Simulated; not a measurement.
An unnamed-code run. Input:

Unnamed-code input:
```yaml
crystal:
  lattice:
    - [-1.7367264488, 1.7367264488, 5.8770890144]
    - [1.7367264488, -1.7367264488, 5.8770890144]
    - [1.7367264488, 1.7367264488, -5.8770890144]
  atoms:
    - { symbol: Nb, position: [0.2493960145, 0.2493960145, 0.0] }
    - { symbol: Nb, position: [0.9993960145, 0.4993960145, 0.5] }
    - { symbol: As, position: [0.6676039855, 0.6676039855, 0.0] }
    - { symbol: As, position: [0.4176039855, 0.9176039855, 0.5] }
kpoints:
  mp_grid: { grid: [16, 16, 16] }
basis: { xc_grid: 2 }
hamiltonian:
  xc: pbe
  pseudopotentials: { kind: paw }
scf:
  occupations: { method: gaussian, width: 0.05 }
relax:
  f_tol: 0.01
  max_steps: 60
  cell: { stress_tol: 0.015 }
output: { eigenvalues: true }
```

Output (shortened):

```
Relaxation: its limit of steps is 60 (relax.max_steps)
basis.fft_grid_basis auto: the FFT boxes are laid along the combinations [[1, 0, 1], [0, 1, 1], [0, 0, 1]] of the cell's own vectors, 3.473, 3.473 and 6.370 Å …
Pseudopotentials: kind: paw
Pseudopotential: Nb, paw, valence charge 13
Pseudopotential: As, paw, valence charge 15
Functional definition: PBE
Crystal: 4 atoms, lattice volume = 70.906 Å³
Basis set: ecut = 420 eV, 1395 PW (Γ), FFT grids on a1+a3, a2+a3, a3, exchange–correlation on 48×48×90 points (8 copies of the dense FFT grid, shifted against one another)
Bands: 34, of which v1, the nominal top of the filled ones, is band 28 counted from 1 (27 counted from 0)
Symmetry: 8 space group operations
Space group: I41md (ITA 109), of the structure as read, at distance tolerance 4.1e-5 Å
k-points: 349 of 4096 (time reversal used)
Initial wavefunctions: pseudopotential atomic-orbital guess
Eigensolver: davidson
Functional: x = pbe(κ = 0.804, μ = 0.2195149727645171), c = pbe(β = 0.06672455060314922)
all-band conjugate gradients solve this SCF's bands
SCF 1 converged in 7 iterations: F = -18819.606199 eV  dr2 = 1.27e-8
relax step   1: F+E_penalty+E_count = -18819.60619903 eV  Δ(F+E_penalty+E_count) = +0.000e0 eV  max|allowed force component| = 6.680e-4 eV/Å  Δτ_max = 0.0000 Å  P = -0.052 GPa  Ω = 70.906 Å³  (7 SCF iters, dr2 threshold 1.00e-7 eV, accepted)
density extrapolation: transplant  |δρ|_rms = 3.990e-2 e/Å³  SAD shift = 1.622e-3 e/Å³
Crystal: 4 atoms, lattice volume = 70.852 Å³
Initial density: handed on by an earlier stage of this run
Initial wavefunctions: those handed on with the density
SCF 2 converged in 6 iterations: F = -18819.606207 eV  dr2 = 5.96e-11
relax step   2: F+E_penalty+E_count = -18819.60620656 eV  Δ(F+E_penalty+E_count) = -7.526e-6 eV  max|allowed force component| = 2.661e-4 eV/Å  Δτ_max = 0.0002 Å  P = +0.063 GPa  Ω = 70.852 Å³  energy of the carried Pulay correction = +9.481e-6 eV  (6 SCF …
density extrapolation: transplant  |δρ|_rms = 3.992e-2 e/Å³  SAD shift = 9.060e-4 e/Å³
Crystal: 4 atoms, lattice volume = 70.881 Å³
SCF 3 converged in 7 iterations: F = -18819.606209 eV  dr2 = 7.64e-13
relax step   3: F+E_penalty+E_count = -18819.60620889 eV  Δ(F+E_penalty+E_count) = -9.856e-6 eV  max|allowed force component| = 2.096e-4 eV/Å  Δτ_max = 0.0001 Å  P = +0.000 GPa  Ω = 70.881 Å³  energy of the carried Pulay correction = +4.346e-6 eV  (7 SCF iters, accepted)
Crystal: 4 atoms, lattice volume = 70.881 Å³
Initial wavefunctions: pseudopotential atomic-orbital guess (no wavefunctions were taken with the density)
SCF 4 converged in 7 iterations: F = -18819.606205 eV  dr2 = 2.53e-16
relax step   4: F+E_penalty+E_count = -18819.60620461 eV  Δ(F+E_penalty+E_count) = +4.272e-6 eV  max|allowed force component| = 2.096e-4 eV/Å  Δτ_max = 0.0000 Å  P = +0.000 GPa  Ω = 70.881 Å³  stress off target by 6.01e-4 GPa  SCF on the basis re-selected at …
SCF converged after 7 iterations
Stability not checked: this state was not tested for a lower state beside it, because too few of the mixer's solves of this state at the end of the SCF gave a …
Free energy (F): -18819.606205 eV
Harris-Foulkes:  -18819.606205 eV  (|F-HF|=3.64e-12)
Internal energy: -18819.605468 eV  (E = F + TS)
E sigma→0 (E₀):  -18819.605837 eV
Entropy (-TS):   -0.000736 eV (-0.184 meV/atom)
Fermi energy:    15.949472 eV
--- Per-component energies (eV) ---
  E_band       = -503.531124
  E_kinetic    = 996.648800
  E_local      = -4385.983985  (includes V_loc(G=0)·N_el)
  E_nonlocal   = -1101.150045
  E_hartree    = 2163.367397
  E_xc         = -511.243238
  E_vxc        = -587.075036  (∫ρ·V_xc dr)
  E_paw        = -9818.509280  (= ΣΔE_a)
  E_vpaw       = 247.294322  (= ΣTr[D̂ρ^β])
  E_aug_tail   = 0.000028  (compensation charges beyond the density's cutoff)
  E_ewald      = -6162.735145
  E_smearing   = -0.000736  (= −TS)
  E_closure    = 0.000000  (closes the sum)
  Σ components = -18819.606205   (vs F -18819.606205, Δ=0.00e0)
--- Forces (eV/Å), atoms counted from 1 ---
  atom   1  Nb     0.00000000     0.00000000     0.00020960
  atom   2  Nb     0.00000000     0.00000000     0.00020960
  atom   3  As     0.00000000     0.00000000    -0.00020960
  atom   4  As     0.00000000     0.00000000    -0.00020960
  max |Σ_I F_I| component: 6.32e-9 eV/Å
--- Stress (GPa, compression-positive) ---
        0.000526       0.000000       0.000000
        0.000000       0.000526       0.000000
        0.000000       0.000000      -0.000601
  P = ⅓ Tr σ = 0.0002 GPa (0.002 kbar)
  The stress holds the Pulay correction. Without it, at fixed plane waves, as pw.x and ABINIT print it: P = -0.0281 GPa
  The stress includes an estimate of the error left by incomplete SCF convergence (largest component  0.0000 GPa; it does not cover the PAW one-centre terms).
--- Band table (eV; the first three rows and the last of 349) ---
  k-point 0: bands = ["-39.1974", "-39.1714", "-19.5505", "-19.5505", "-19.5374", "-19.5331", "-19.5303", "-19.5290", "-19.5241", "-19.5241", "-19.5231", "-19.5209", "-15.3962", "-15.3004", "-15.3004", "-15.1594", "-15.1594", "-15.1048", "2.8283", "5.0175", …
  k-point 1: bands = ["-39.1963", "-39.1709", "-19.5508", "-19.5502", "-19.5371", "-19.5330", "-19.5310", "-19.5299", "-19.5241", "-19.5240", "-19.5223", "-19.5205", "-15.3923", "-15.3075", "-15.3059", "-15.1669", "-15.1644", "-15.1044", "2.9221", "5.0485", …
  k-point 2: bands = ["-39.1932", "-39.1694", "-19.5516", "-19.5495", "-19.5362", "-19.5336", "-19.5322", "-19.5318", "-19.5237", "-19.5237", "-19.5208", "-19.5195", "-15.3831", "-15.3273", "-15.3196", "-15.1869", "-15.1785", "-15.1044", "3.1901", "5.1271", …
  k-point 348: bands = ["-39.1844", "-39.1844", "-19.5520", "-19.5520", "-19.5347", "-19.5347", "-19.5296", "-19.5296", "-19.5226", "-19.5226", "-19.5225", "-19.5225", "-15.3079", "-15.3079", "-15.2524", "-15.2524", "-15.1518", "-15.1518", "3.7299", "3.7299", …
  band table: 34 of 34 bands, residual norms ≤ 1.0e-3 eV
--- Relaxed structure (3 steps of the walk, 2 accepted, 1 SCFs on fresh bases) ---
  F+E_penalty+E_count = -18819.60620461 eV   max|allowed force component| = 2.096e-4 eV/Å   (the final SCF, on the basis selected at the relaxed cell)
to start a new deck from the relaxed geometry:
  cell:  # Å, volume = 70.8812 Å³
    - [-1.7366966278108977, 1.7366966278108977, 5.875208031696954]
    - [1.7366966278108977, -1.7366966278108977, 5.875208031696954]
    - [1.7366966278108977, 1.7366966278108977, -5.875208031696954]
  atoms:
    - { symbol: Nb, position: [0.24938926241156004, 0.24938926241156004, 0.0] }
    - { symbol: Nb, position: [0.9993892624115602, 0.49938926241156006, 0.5000000000000001] }
    - { symbol: As, position: [0.66761073758844, 0.66761073758844, 0.0] }
    - { symbol: As, position: [0.4176107375884401, 0.9176107375884399, 0.5] }
```

Cost: around 5 core-minutes (rough) on shared cores.

Space group I4_1md. The PBE relaxation kept the symmetry of its start. The run is not spin-polarised. Scalar-relativistic: spin–orbit coupling is off unless named, which matters more the heavier the elements.

Potentials: the later of the program's two PAW sets.

The unnamed code is a plane-wave DFT program.
